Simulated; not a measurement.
A trial cell of TaGeBr, before relaxation:

```
CELL_PARAMETERS angstrom
4.24282 0.00000 0.00000
0.00000 2.13136 3.68509
0.00000 -2.13136 3.68509
ATOMIC_POSITIONS crystal
Ta 0.00000 0.36042 0.36042
Ge 0.00000 0.97525 0.97525
Br 0.50000 0.66433 0.66433
```

Method: DFT PBE, scalar-relativistic, plane waves, PAW. Cutoff 420 eV, Gaussian smearing, Γ-centred meshes. Cell and atoms relax first on a coarse mesh and then on a finer one. In between, the cell is made exact in the group found at 0.06 Å. In metals the finer mesh still leaves noise of several meV/atom or more. The steps can't lower the symmetry of their start. No spin polarisation in the relaxation; trial moments died out in a coarse test.

A guess keeps its type if space group and coordination stay and the shape of the cell changes little (axis ratios within about 15 %, angles within 6°); the volume may change.

Q: Will the relaxed cell still be of the starting type?

A: It doesn't keep its type. The symmetry goes from Amm2 (No. 38) to P4/mmm (No. 123). The volume per atom grows by 5.7 %, from 22.2 to 23.5 Å³. The shortest distance goes from 2.29 Å (Ta–Ge) to 2.58 Å (Ta–Ge). Counting neighbours within 15 % of an atom's shortest distance, the start has Br 12, Ge 2, Ta 2 and the end Br 2, Ge 4, Ta 6. In detail, at the end Ta is surrounded by 4 Ge at 2.58 Å and 2 Br at 2.65 Å; around Ge lie 4 Ta at 2.58 Å; Br is surrounded by 2 Ta at 2.65 Å.

```
Ta Ge Br
1.0
     3.64251    0.00000    0.00000
     0.00000    3.64251    0.00000
     0.00000    0.00000    5.30873
Ta Ge Br
1 1 1
Direct
  0.50000 0.50000 0.00000
  0.00000 0.00000 0.00000
  0.50000 0.50000 0.50000
```

The zero of energy is the elements' standard structures at the same level; no fitted shifts are applied. The references include crystalline Br.

Q: At what energy does it end?

A: −0.05 eV/atom. It lies below the elements, which doesn't yet make it stable against other compounds or structures.

The last run used a 12×12×10 mesh (in the run's order of axes) for its 3-atom cell and Gaussian smearing of 0.10 eV. Spin–orbit coupling, which can matter for Ta, is left out. The reference form of Br is held partly by dispersion forces, which this level lacks. A later test with randomly moved atoms came back to the same energy, though modes that don't fit the test's cell weren't probed.

Wall times with 3 atoms in the input, where recorded: PBE single point (3 runs), 8.5 to 45 s each; PBE cell relaxation (2 runs), 93 s to 4 min each. They ran on one thread of Intel Xeon at 2.5 GHz (Skylake/Cascade Lake). Launch command: `dft run input.yaml --threads 1 --pin off --max-ram 2560MiB --backend cpu --events-out ev --progress --plain --runs-dir out`. This isn't a like-for-like benchmark. The hosts were shared, so the times are rough. The program was a development build.
